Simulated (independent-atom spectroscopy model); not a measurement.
**TiFe: photoelectron survey**

Material: TiFe, density 6.536 g/cm³ (from a cell in the Crystallography Open Database). Simulated survey. Each area is atoms × Dirac-Hartree-Slater cross section × dipole angular factor (unpolarised light) × TPP-2M mean free path, with flat transmission and tabulated elemental binding energies, so there are no chemical shifts. The TPP-2M gap parameter is set to 0, which shortens the paths if the solid is an insulator. At this photon energy non-dipole terms are ignored and TPP-2M is extrapolated. Listed are full shells bound by more than 14 eV, with kinetic energy above 150 eV and area above 1 % of the strongest (a doublet is listed only if both partners pass the cuts on binding and kinetic energy, and then whole if its stronger partner passes 1 %); Auger lines and the 2s levels of N, O and F are left out, and shallow levels are bands in real solids.

Input settings:

```yaml
task: "xps"
elements: ["Ti", "Fe"]
counts: [1, 1]
density: 6.536   # g/cm^3
photon_energy: 2984.3   # eV
source_analyser_angle: 90   # deg
valence_electrons: 12
tpp_gap_parameter: 0.0   # eV
```

Conditions: photon energy 2984.3 eV, 90° between source and analyser.

| binding energy (eV) | assignment | relative intensity |
| --- | --- | --- |
| 32.6 | Ti 3p | 9.1 |
| 52.7 | Fe 3p | 21.4 |
| 58.7 | Ti 3s | 10.7 |
| 91.3 | Fe 3s | 17.6 |
| 453.8 | Ti 2p3/2 | 46.9 |
| 460.2 | Ti 2p1/2 | 24.4 |
| 560.9 | Ti 2s | 66.6 |
| 706.8 | Fe 2p3/2 | 100.0 |
| 719.9 | Fe 2p1/2 | 52.2 |
| 844.6 | Fe 2s | 94.0 |

Q: How do the shares of the listed intensity compare with the atomic fractions?

A: Fe: 64.4 % of the intensity, 50.0 % of the atoms; Ti: 35.6 % of the intensity, 50.0 % of the atoms. Subshell cross sections and mean free paths differ from peak to peak.
